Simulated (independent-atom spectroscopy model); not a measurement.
Model calculation of the refractive index n = 1 − δ + i β from Henke atomic scattering factors, independent atoms; the tables cover 30 eV to 30 keV.

The intended calculation: V₃NiP₄O₁₆, density 3.441 g/cm³, photon energy 12398.4 eV.

Task: This was typed. What does the program do?

```yaml
formula: V3NiP4O16
density: 3.441   # g/cm3
photon_energy: 5   # eV
```

Result: It refuses the input: photon energy outside the tables. The typed 5 eV is below 30 eV. The sound input gives δ = 4.516e-06 and β = 9.583e-08.
